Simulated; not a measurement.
ScPt₃ (Cu3Au type)

```yaml
crystal:
  lattice:
    - [4.00578, 0.00000, 0.00000]
    - [0.00000, 4.00578, 0.00000]
    - [0.00000, 0.00000, 4.00578]
  atoms:
    - { symbol: Sc, position: [0.00000, 0.00000, 0.00000] }
    - { symbol: Pt, position: [0.50000, 0.50000, 0.00000] }
    - { symbol: Pt, position: [0.00000, 0.50000, 0.50000] }
    - { symbol: Pt, position: [0.50000, 0.00000, 0.50000] }
```

The slice is a {100} plane (indices of the conventional cell) through the point (0.000, 0.500, 0.500) (fractional), spanned by u = [100] and v = [010] in vectors of this cell: u (4.01 Å) and v (4.01 Å, at 90° to u). It covers one period; positions are fractions (u, v).

Computed with PBE (plane waves to 420 eV, PAW, scalar-relativistic). k mesh 12×12×12. Near the nuclei the fields are pseudised (PAW); where an atom keeps semicore shells as valence, they peak there. ScPt3 is run without spin polarisation. ScPt3 was relaxed with its symmetry unable to fall. Spin-orbit coupling is left out, though Pt is heavy.

Q: What is the ELF at the midpoint of the shortest Pt–Pt line in this plane (2.83 Å)?

A: 0.31.

Q: What is the valence density on the shortest Pt–Pt line in this plane (2.83 Å), at its midpoint?

A: 0.36 e/Å³.

Q: Predict the map of the electrostatic potential energy of an electron, from the cell's mean on the slice.

A: 
```
v \ u  0.00  0.15  0.30  0.45  0.60  0.75  0.90
-----  ----  ----  ----  ----  ----  ----  ----
0.90      x     x   9.9  13.8  13.5  <6.0     x
0.80      x  <6.0  10.8   9.1   9.9   9.4     x
0.70    8.6  10.6   6.1     x     x   9.4   9.8
0.60   13.2  12.1     x     x     x  <6.0  13.0
0.50   13.9  11.9     x     x     x  <6.0  13.2
0.40   13.2  12.1     x     x     x  <6.0  13.0
0.30    8.6  10.6   6.1     x     x   9.4   9.8
0.20      x  <6.0  10.8   9.1   9.9   9.4     x
0.10      x     x   9.9  13.8  13.5  <6.0     x
0.00      x     x   8.8  14.5  13.9  <6.0     x
```

Values: electrostatic potential energy of an electron, from the cell's mean, in eV. Points within 1 Å of a nucleus are blanked (x), as the pseudised field means little there. Values under 6 eV are set to 6. The zero, the cell's mean, hangs on the PAW cores.
